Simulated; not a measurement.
Input:

Input:
```yaml
crystal:
  lattice:
    - [0.0, 2.1341641625, 2.1341641625]
    - [2.1341641625, 0.0, 2.1341641625]
    - [2.1341641625, 2.1341641625, 0.0]
  atoms:
    - { symbol: Be, position: [0.75, 0.75, 0.75] }
    - { symbol: Be, position: [0.25, 0.25, 0.25] }
    - { symbol: C, position: [0.0, 0.0, 0.0] }
kpoints:
  mp_grid: { grid: [11, 11, 11] }
  band_path:
    path:
      - [[0.0, 0.0, 0.0], [0.5, 0.0, 0.5], [0.625, 0.25, 0.625]]  # Γ-X-U
      - [[0.375, 0.375, 0.75], [0.0, 0.0, 0.0], [0.5, 0.5, 0.5], [0.5, 0.25, 0.75], [0.5, 0.0, 0.5]]  # K-Γ-L-W-X
      - [VBM, CBM]
    npoints: 18
basis: { xc_grid: 2 }
hamiltonian:
  xc: lda
  pseudopotentials: { kind: paw }
scf:
  n_extra_bands: 8
  convergence: { dr2_threshold: 0.0000000001 }
  occupations: { method: fixed }
checkpoint: { write: static.run }
output:
  forces: true
  stress: true
  eigenvalues: true
  cutoff_correction: 700 eV
  dos:
    e_range: [-15.0, 12.0]
    de: 0.05
    nscf_kmesh: { grid: [17, 17, 17] }
    projected: { site_lists: { cell: [Be, C] } }
```

Output (shortened):

```
Pseudopotential: Be, paw, valence charge 2
Pseudopotential: C, paw, valence charge 4
Functional definition: SPW92
Crystal: 3 atoms, lattice volume = 19.441 Å³
Basis set: ecut = 420 eV, 339 PW (Γ), exchange–correlation on 48×48×48 points (8 copies of the dense FFT grid, shifted against one another)
Bands: 12, of which v1, the nominal top of the filled ones, is band 4 counted from 1 (3 counted from 0)
Symmetry: 48 space group operations
Space group: Fm-3m (ITA 225), of the structure as read, at distance tolerance 2.7e-5 Å
k-points: 56 of 1331
SCF iter   1: F=—  HF=-420.358198 eV  |F-HF|=—  |Δ(HF+E_count)|=         —  Δρ=4.53e-3  dr2=2.26e-3  ethr=1.77e-3  ⟨swp⟩=4.5  Hψ=3722  notcnv=0  defer=271
preconditioner: auto → none
SCF iter   2: F=—  HF=-420.357159 eV  |F-HF|=—  |Δ(HF+E_count)|=   1.04e-3  Δρ=2.25e-3  dr2=3.64e-4  ethr=2.83e-5  ⟨swp⟩=1.8  Hψ=1167  notcnv=0  defer=328
SCF iter   3: F=—  HF=-420.356937 eV  |F-HF|=—  |Δ(HF+E_count)|=   2.21e-4  Δρ=5.91e-4  dr2=6.50e-5  ethr=4.56e-6  ⟨swp⟩=2.7  Hψ=795  notcnv=0  defer=314
SCF iter   4: F=—  HF=-420.356909 eV  |F-HF|=—  |Δ(HF+E_count)|=   2.86e-5  Δρ=2.35e-5  dr2=5.61e-8  ethr=8.13e-7  ⟨swp⟩=1.9  Hψ=679  notcnv=0  defer=138
SCF iter   5: F=—  HF=-420.356910 eV  |F-HF|=—  |Δ(HF+E_count)|=   1.46e-6  Δρ=6.14e-6  dr2=6.05e-9  ethr=7.02e-10  ⟨swp⟩=2.2  Hψ=749  notcnv=0  defer=138
SCF iter   6: F=-420.356910 eV  HF=-420.356910 eV  |F-HF|=2.64e-11  |Δ(HF+E_count)|=   2.54e-9  Δρ=5.45e-7  dr2=4.08e-11  ethr=1.25e-12  ⟨swp⟩=6.9  Hψ=3379  notcnv=0
SCF 1 converged in 6 iterations: F = -420.356910 eV  dr2 = 4.08e-11
NSCF: frozen V_eff on 16 k-points
NSCF: frozen V_eff on 16 k-points
NSCF: frozen V_eff on 16 k-points
NSCF: frozen V_eff on 5 k-points
NSCF: frozen V_eff on 5 k-points
NSCF: frozen V_eff on 11 k-points
NSCF: frozen V_eff on 9 k-points
NSCF: frozen V_eff on 5 k-points
NSCF: frozen V_eff on 11 k-points
NSCF: frozen V_eff on 4 k-points
NSCF: frozen V_eff on 6 k-points
NSCF: frozen V_eff on 4 k-points
NSCF: frozen V_eff on 6 k-points
NSCF: frozen V_eff on 4 k-points
NSCF: frozen V_eff on 6 k-points
NSCF: frozen V_eff on 4 k-points
NSCF: frozen V_eff on 4 k-points
NSCF: frozen V_eff on 2 k-points
NSCF: frozen V_eff on 129 k-points
NSCF: frozen V_eff on 165 k-points
SCF converged after 6 iterations
Free energy (F): -420.356910 eV
Harris-Foulkes:  -420.356910 eV  (|F-HF|=2.64e-11)
Internal energy: -420.356910 eV  (E = F + TS)
E sigma→0 (E₀):  -420.356910 eV
Estimated correction to a cutoff of 700 eV: -0.005067 eV
Fermi energy:    9.859954 eV
--- Per-component energies (eV) ---
  E_band       = 26.489543
  E_kinetic    = 138.109119
  E_local      = -87.191495  (includes V_loc(G=0)·N_el)
  E_nonlocal   = 37.229518
  E_hartree    = 26.790436
  E_xc         = -89.543040
  E_vxc        = -104.331966  (∫ρ·V_xc dr)
  E_paw        = -202.272885  (= ΣΔE_a)
  E_vpaw       = -10.906566  (= ΣTr[D̂ρ^β])
  E_aug_tail   = 0.000008  (compensation charges beyond the density's cutoff)
  E_ewald      = -243.601979
  E_core_change = 0.123407  (= ΣΔE_core)
  E_smearing   =  0.000000  (= −TS)
  E_closure    = 0.000000  (closes the sum)
  Σ components = -420.356910   (vs F -420.356910, Δ=0.00e0)
  [band-id]    e_kinetic+e_local+e_nonlocal+2·e_hartree+e_vxc+e_vpaw+e_augmentation_tail = 26.489491   (vs E_band 26.489543, Δ=-5.14e-5)
--- Forces (eV/Å), atoms counted from 1 ---
  atom   1  Be     0.00000000     0.00000000     0.00000000
  atom   2  Be     0.00000000     0.00000000     0.00000000
  atom   3  C      0.00000000     0.00000000     0.00000000
  max |Σ_I F_I| component: 1.39e-16 eV/Å
--- Stress (GPa, compression-positive) ---
       -0.003008       0.000000       0.000000
        0.000000      -0.003008       0.000000
        0.000000       0.000000      -0.003008
  P = ⅓ Tr σ = -0.0030 GPa (-0.030 kbar)
--- Band table (eV; the first three rows and the last of 56) ---
  k-point 0: bands = ["-5.3172", "9.8600", "9.8600", "9.8600", "13.9652", "13.9652", "13.9652", "17.1872", "23.2056", "23.2056", "23.2056", "26.9550"]
  k-point 1: bands = ["-5.1835", "8.6970", "9.5856", "9.5856", "14.3579", "14.3579", "14.7663", "17.4358", "22.2893", "22.2893", "23.5816", "28.4858"]
  k-point 2: bands = ["-4.7856", "6.5674", "9.0347", "9.0347", "15.0836", "15.0836", "15.8300", "18.1152", "21.3136", "21.3136", "24.6304", "30.1795"]
  k-point 55: bands = ["-1.3091", "2.9886", "3.7473", "4.4820", "15.3283", "18.3806", "19.5765", "20.2669", "24.1477", "24.3592", "27.5396", "28.4917"]
```

Cost: very roughly 5 core-seconds on shared cores.

The cell was relaxed with LDA under the symmetry of its start; phonons on a q-mesh show no instability.

Potentials: the later of the program's two PAW sets.

The program is a plane-wave DFT code.
